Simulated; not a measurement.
A starting guess for Ru:

```xyz
1
Lattice="2.4728 0.0000 0.0000 0.0000 2.4728 0.0000 0.0000 0.0000 2.4728" Properties=species:S:1:pos:R:3 pbc="T T T"
Ru     0.0000     0.0000     0.0000
```

What pressure does plane-wave PAW PBEsol find here?

2.2 GPa.

Cell and atoms are relaxed under the start's symmetry. What changes?

The volume grows by 0.9 % and the energy changes by -1 meV/atom; space group Pm-3m. Structure at the end of this first relaxation, on a 13×13×13 k-mesh:
```xyz
1
Lattice="2.4800 0.0000 0.0000 0.0000 2.4800 0.0000 0.0000 0.0000 2.4800" Properties=species:S:1:pos:R:3 pbc="T T T"
Ru     0.0000     0.0000     0.0000
```

A made-up cell: these elements were put on the sites of a structure type; neither database checked (COD, Materials Project) lists it. It is not the phase usual at ambient conditions (space group No. 194). The PBEsol relaxation kept the symmetry of its start; whether a distortion lowers the energy is not shown. No spin polarisation was allowed.

Potentials: the later of the program's two PAW sets.
